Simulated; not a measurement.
InP (zinc blende, F-43m), the unnamed program at the PBEsol level (PAW), all energies at zero smearing, with the estimated change up to a 700 eV cutoff added, with one set of potentials and settings (totals compare only within such a set). Cell of 2 atoms (1 In, 1 P): -6265.927 eV.

```csv
element,reference phase,E (eV/atom)
In,"I4/mmm, 1 atoms in the cell",-5525.4724
P,"Cmce, 4 atoms in the cell",-740.0363
```

Formation energy per atom, worked out: (-6265.927 − 1×(-5525.4724) − 1×(-740.0363))/2 = -0.209 eV/atom (-20 kJ per mol of atoms), at 0 K, without zero-point energy or fitted corrections.

Symmetry was held in the PBEsol relaxation. The references are the lowest solids computed at this level, not always the standard phases.

Potentials: the earlier of the program's two PAW sets. The files were generated under PBE; for other functionals the program regenerates the frozen cores, and for LDA and PBEsol the local potential too.
